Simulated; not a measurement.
# Th: 30 steps of 1.5 fs from 1200 K

Computed with DFT, PBE, all-electron LAPW, scalar-relativistic.

Command: `dft run input.yaml --threads 2 --pin off --max-ram 4096MiB --backend cpu --events-out ev --progress --plain --runs-dir out` The run took 14 min on 2 threads of Intel(R) Xeon(R) 6975P-C (Granite Rapids), with other jobs on the host, peak memory 0.78 GiB.

```yaml
crystal:
  lattice:
    - [-4.11, 4.11, 4.11]
    - [4.11, -4.11, 4.11]
    - [2.055, 2.055, -2.055]
  atoms:
    - { symbol: Th, position: [0.0, 0.0, 0.0] }
    - { symbol: Th, position: [0.0, 0.5, 0.0] }
    - { symbol: Th, position: [0.5, 0.0, 0.0] }
    - { symbol: Th, position: [0.5, 0.5, 0.0] }
kpoints:
  mp_grid: { grid: [4, 4, 7] }
scf:
  occupations: { method: fermi_dirac, width: 0.08 }
hamiltonian:
  xc: pbe
  pseudopotentials: { kind: all_electron, lapw: { basis_error: 0.001 } }
output:
  forces: true
  stress: true
md:
  timestep: 1.5
  n_steps: 30
  ensemble: nve
  temperature: 1200
  initial_velocities: maxwell_boltzmann
  seed: 722921
```

No spin–orbit coupling, which matters for the heavy atoms here.

The cell comes from COD entry 9008553, which wasn't checked; take it as a given geometry.

Each frame lists Cartesian positions (Å) and forces (eV/Å). Free energies count from the first step, -2877210.5778 eV.

Step 0 (t = 0.0 fs): E = 0.0 meV, T = 1200 K, conserved energy 0.0 meV

```
Th    0.0000    0.0000    0.0000     0.000   0.000   0.000
Th    2.0550   -2.0550    2.0550     0.000   0.000   0.000
Th   -2.0550    2.0550    2.0550     0.000   0.000   0.000
Th    0.0000    0.0000    4.1100     0.000   0.000   0.000
```

Step 1 (t = 1.5 fs): E = 0.0 meV, T = 1200 K, conserved energy 0.0 meV

```
Th   -0.0024   -0.0025    0.0039    -0.002  -0.003  -0.001
Th    2.0560   -2.0558    2.0499     0.005   0.005   0.005
Th   -2.0519    2.0583    2.0537    -0.001   0.002   0.000
Th   -0.0017    0.0000    4.1126    -0.002  -0.003  -0.004
```

Step 2 (t = 3.0 fs): E = 0.0 meV, T = 1200 K, conserved energy 0.0 meV

```
Th   -0.0048   -0.0051    0.0078    -0.005  -0.005  -0.002
Th    2.0569   -2.0566    2.0448     0.010   0.009   0.009
Th   -2.0487    2.0617    2.0524    -0.002   0.003   0.001
Th   -0.0034    0.0000    4.1151    -0.004  -0.007  -0.008
```

Step 3 (t = 4.5 fs): E = +0.1 meV, T = 1200 K, conserved energy 0.0 meV

```
Th   -0.0072   -0.0076    0.0116    -0.007  -0.008  -0.003
Th    2.0579   -2.0574    2.0397     0.015   0.014   0.014
Th   -2.0456    2.0650    2.0510    -0.002   0.005   0.001
Th   -0.0051    0.0001    4.1177    -0.005  -0.010  -0.013
```

Step 4 (t = 6.0 fs): E = +0.2 meV, T = 1200 K, conserved energy 0.0 meV

```
Th   -0.0096   -0.0102    0.0155    -0.010  -0.011  -0.004
Th    2.0589   -2.0583    2.0346     0.020   0.018   0.019
Th   -2.0425    2.0683    2.0497    -0.003   0.006   0.002
Th   -0.0069    0.0001    4.1202    -0.007  -0.014  -0.017
```

Step 5 (t = 7.5 fs): E = +0.2 meV, T = 1199 K, conserved energy 0.0 meV

```
Th   -0.0120   -0.0127    0.0194    -0.012  -0.013  -0.005
Th    2.0599   -2.0591    2.0295     0.025   0.023   0.024
Th   -2.0393    2.0717    2.0484    -0.004   0.008   0.002
Th   -0.0086    0.0001    4.1228    -0.009  -0.017  -0.021
```

Step 6 (t = 9.0 fs): E = +0.4 meV, T = 1199 K, conserved energy 0.0 meV

```
Th   -0.0144   -0.0152    0.0233    -0.014  -0.016  -0.006
Th    2.0608   -2.0599    2.0243     0.030   0.027   0.030
Th   -2.0362    2.0750    2.0471    -0.005   0.009   0.002
Th   -0.0103    0.0001    4.1253    -0.010  -0.021  -0.025
```

Step 7 (t = 10.5 fs): E = +0.5 meV, T = 1199 K, conserved energy 0.0 meV

```
Th   -0.0168   -0.0178    0.0271    -0.017  -0.018  -0.008
Th    2.0618   -2.0607    2.0192     0.035   0.032   0.035
Th   -2.0331    2.0783    2.0458    -0.006   0.011   0.003
Th   -0.0120    0.0001    4.1279    -0.012  -0.024  -0.030
```

Step 8 (t = 12.0 fs): E = +0.7 meV, T = 1198 K, conserved energy 0.0 meV

```
Th   -0.0192   -0.0203    0.0310    -0.019  -0.021  -0.009
Th    2.0628   -2.0615    2.0141     0.040   0.037   0.041
Th   -2.0299    2.0817    2.0444    -0.007   0.012   0.003
Th   -0.0137    0.0001    4.1304    -0.014  -0.028  -0.034
```

Step 9 (t = 13.5 fs): E = +0.9 meV, T = 1198 K, conserved energy 0.0 meV

```
Th   -0.0215   -0.0229    0.0349    -0.022  -0.023  -0.011
Th    2.0638   -2.0623    2.0091     0.045   0.042   0.047
Th   -2.0268    2.0850    2.0431    -0.008   0.013   0.003
Th   -0.0154    0.0001    4.1329    -0.015  -0.031  -0.039
```

Step 10 (t = 15.0 fs): E = +1.1 meV, T = 1197 K, conserved energy 0.0 meV

```
Th   -0.0240   -0.0254    0.0388    -0.024  -0.026  -0.013
Th    2.0648   -2.0631    2.0040     0.050   0.046   0.053
Th   -2.0237    2.0884    2.0418    -0.009   0.014   0.003
Th   -0.0172    0.0001    4.1355    -0.017  -0.035  -0.044
```

Step 11 (t = 16.5 fs): E = +1.4 meV, T = 1196 K, conserved energy 0.0 meV

```
Th   -0.0264   -0.0280    0.0426    -0.027  -0.028  -0.015
Th    2.0658   -2.0639    1.9989     0.055   0.051   0.060
Th   -2.0205    2.0917    2.0405    -0.010   0.015   0.004
Th   -0.0189    0.0001    4.1380    -0.018  -0.039  -0.049
```

Step 12 (t = 18.0 fs): E = +1.7 meV, T = 1196 K, conserved energy 0.0 meV

```
Th   -0.0288   -0.0305    0.0465    -0.029  -0.030  -0.018
Th    2.0668   -2.0647    1.9938     0.060   0.057   0.067
Th   -2.0174    2.0950    2.0392    -0.012   0.016   0.004
Th   -0.0206    0.0001    4.1405    -0.019  -0.043  -0.054
```

Step 13 (t = 19.5 fs): E = +2.1 meV, T = 1195 K, conserved energy 0.0 meV

```
Th   -0.0312   -0.0331    0.0504    -0.031  -0.032  -0.020
Th    2.0678   -2.0654    1.9887     0.065   0.062   0.075
Th   -2.0143    2.0984    2.0378    -0.013   0.017   0.004
Th   -0.0223    0.0001    4.1430    -0.021  -0.047  -0.059
```

Step 14 (t = 21.0 fs): E = +2.5 meV, T = 1194 K, conserved energy 0.0 meV

```
Th   -0.0336   -0.0356    0.0543    -0.034  -0.034  -0.023
Th    2.0688   -2.0662    1.9837     0.069   0.067   0.083
Th   -2.0111    2.1017    2.0365    -0.014   0.018   0.004
Th   -0.0240    0.0001    4.1456    -0.022  -0.051  -0.064
```

Step 15 (t = 22.5 fs): E = +2.9 meV, T = 1192 K, conserved energy 0.0 meV

```
Th   -0.0360   -0.0382    0.0581    -0.036  -0.035  -0.026
Th    2.0698   -2.0670    1.9786     0.074   0.072   0.091
Th   -2.0080    2.1051    2.0352    -0.016   0.018   0.004
Th   -0.0258    0.0001    4.1481    -0.023  -0.055  -0.069
```

Step 16 (t = 24.0 fs): E = +3.5 meV, T = 1191 K, conserved energy 0.0 meV

```
Th   -0.0384   -0.0408    0.0620    -0.038  -0.037  -0.030
Th    2.0708   -2.0678    1.9735     0.079   0.078   0.100
Th   -2.0049    2.1084    2.0339    -0.017   0.018   0.005
Th   -0.0275    0.0001    4.1506    -0.024  -0.059  -0.075
```

Step 17 (t = 25.5 fs): E = +4.1 meV, T = 1190 K, conserved energy 0.0 meV

```
Th   -0.0408   -0.0433    0.0658    -0.040  -0.039  -0.033
Th    2.0718   -2.0685    1.9685     0.084   0.083   0.109
Th   -2.0018    2.1118    2.0326    -0.019   0.019   0.005
Th   -0.0292    0.0001    4.1531    -0.025  -0.063  -0.081
```

Step 18 (t = 27.0 fs): E = +4.8 meV, T = 1188 K, conserved energy 0.0 meV

```
Th   -0.0433   -0.0459    0.0697    -0.042  -0.040  -0.037
Th    2.0729   -2.0693    1.9635     0.089   0.089   0.119
Th   -1.9986    2.1151    2.0312    -0.021   0.019   0.005
Th   -0.0310    0.0000    4.1556    -0.026  -0.068  -0.087
```

Step 19 (t = 28.5 fs): E = +5.5 meV, T = 1186 K, conserved energy 0.0 meV

```
Th   -0.0457   -0.0485    0.0736    -0.044  -0.041  -0.041
Th    2.0739   -2.0700    1.9585     0.093   0.095   0.129
Th   -1.9955    2.1185    2.0299    -0.023   0.018   0.005
Th   -0.0327    0.0000    4.1580    -0.026  -0.072  -0.093
```

Step 20 (t = 30.0 fs): E = +6.3 meV, T = 1184 K, conserved energy 0.0 meV

```
Th   -0.0481   -0.0511    0.0774    -0.046  -0.042  -0.046
Th    2.0750   -2.0707    1.9535     0.098   0.101   0.139
Th   -1.9924    2.1218    2.0286    -0.025   0.018   0.005
Th   -0.0345    0.0000    4.1605    -0.027  -0.077  -0.099
```

Step 21 (t = 31.5 fs): E = +7.2 meV, T = 1182 K, conserved energy 0.0 meV

```
Th   -0.0506   -0.0536    0.0813    -0.047  -0.043  -0.050
Th    2.0761   -2.0714    1.9485     0.102   0.107   0.150
Th   -1.9893    2.1252    2.0273    -0.028   0.017   0.006
Th   -0.0362   -0.0001    4.1630    -0.027  -0.081  -0.106
```

Step 22 (t = 33.0 fs): E = +8.2 meV, T = 1179 K, conserved energy 0.0 meV

```
Th   -0.0530   -0.0562    0.0851    -0.049  -0.044  -0.055
Th    2.0771   -2.0722    1.9435     0.107   0.113   0.162
Th   -1.9862    2.1286    2.0260    -0.030   0.016   0.006
Th   -0.0379   -0.0002    4.1654    -0.028  -0.086  -0.112
```

Step 23 (t = 34.5 fs): E = +9.2 meV, T = 1176 K, conserved energy 0.0 meV

```
Th   -0.0555   -0.0588    0.0889    -0.050  -0.044  -0.060
Th    2.0782   -2.0729    1.9385     0.111   0.120   0.173
Th   -1.9831    2.1319    2.0247    -0.033   0.015   0.006
Th   -0.0397   -0.0002    4.1679    -0.028  -0.090  -0.119
```

Step 24 (t = 36.0 fs): E = +10.4 meV, T = 1173 K, conserved energy 0.0 meV

```
Th   -0.0579   -0.0614    0.0928    -0.051  -0.045  -0.066
Th    2.0793   -2.0735    1.9336     0.116   0.126   0.186
Th   -1.9800    2.1353    2.0234    -0.036   0.014   0.006
Th   -0.0414   -0.0003    4.1703    -0.028  -0.095  -0.127
```

Step 25 (t = 37.5 fs):

```
Th   -0.0604   -0.0640    0.0966
Th    2.0804   -2.0742    1.9286
Th   -1.9769    2.1386    2.0220
Th   -0.0432   -0.0004    4.1727
```

Step 26 (t = 39.0 fs): E = +13.0 meV, T = 1167 K, conserved energy 0.0 meV

```
Th   -0.0628   -0.0666    0.1004    -0.053  -0.045  -0.077
Th    2.0815   -2.0749    1.9237     0.124   0.140   0.211
Th   -1.9738    2.1420    2.0207    -0.042   0.010   0.007
Th   -0.0450   -0.0005    4.1751    -0.029  -0.104  -0.142
```

Step 27 (t = 40.5 fs): E = +14.5 meV, T = 1163 K, conserved energy 0.0 meV

```
Th   -0.0653   -0.0692    0.1042    -0.054  -0.045  -0.083
Th    2.0827   -2.0755    1.9188     0.128   0.146   0.225
Th   -1.9707    2.1454    2.0194    -0.045   0.008   0.007
Th   -0.0467   -0.0006    4.1775    -0.029  -0.109  -0.149
```

Step 28 (t = 42.0 fs): E = +16.0 meV, T = 1159 K, conserved energy 0.0 meV

```
Th   -0.0678   -0.0719    0.1080    -0.055  -0.045  -0.089
Th    2.0838   -2.0762    1.9140     0.132   0.153   0.238
Th   -1.9676    2.1487    2.0181    -0.049   0.006   0.008
Th   -0.0485   -0.0007    4.1799    -0.029  -0.114  -0.157
```

Step 29 (t = 43.5 fs): E = +17.7 meV, T = 1154 K, conserved energy 0.0 meV

```
Th   -0.0702   -0.0745    0.1118    -0.056  -0.045  -0.095
Th    2.0850   -2.0768    1.9091     0.136   0.160   0.252
Th   -1.9645    2.1521    2.0168    -0.052   0.003   0.008
Th   -0.0502   -0.0008    4.1823    -0.028  -0.118  -0.165
```

Step 30 (t = 45.0 fs): E = +19.5 meV, T = 1150 K, conserved energy 0.0 meV

```
Th   -0.0727   -0.0771    0.1156    -0.056  -0.044  -0.101
Th    2.0861   -2.0774    1.9043     0.140   0.167   0.266
Th   -1.9614    2.1555    2.0155    -0.056   0.000   0.008
Th   -0.0520   -0.0010    4.1846    -0.028  -0.123  -0.174
```

(1) Give the energy and forces of step 25.

(2) What is the mean temperature over the last 16 frames?

## Answers

(1) E = +11.6 meV, T = 1170 K, conserved energy 0.0 meV
```
Th   -0.0604   -0.0640    0.0966    -0.052  -0.045  -0.071
Th    2.0804   -2.0742    1.9286     0.120   0.133   0.198
Th   -1.9769    2.1386    2.0220    -0.039   0.012   0.007
Th   -0.0432   -0.0004    4.1727    -0.029  -0.100  -0.134
```

(2) 1175 K; so short a run of so small a cell isn't equilibrated.
